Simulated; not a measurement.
With the unnamed program at the LDA level (PAW), N in the tetragonal phase (P4_2/mnm; N on 4f) relaxes to a = 3.718 Å, c = 4.954 Å.

It is gapped at this level: 6.17 eV (indirect). The valence maximum lies at A and the conduction minimum at Γ.

The start of the workflow was typed in or built on a structure type; the Crystallography Open Database copy checked does not list it. It is not the usual solid phase (space group No. 205). The LDA relaxation kept the symmetry of its start; its stability against distortions is not shown here. The substance is a gas or liquid at ambient conditions. A crystal of weakly bound units computed without a dispersion correction: the cell and the soft elastic constants depend strongly on that.

Potentials: the later of the program's two PAW sets.
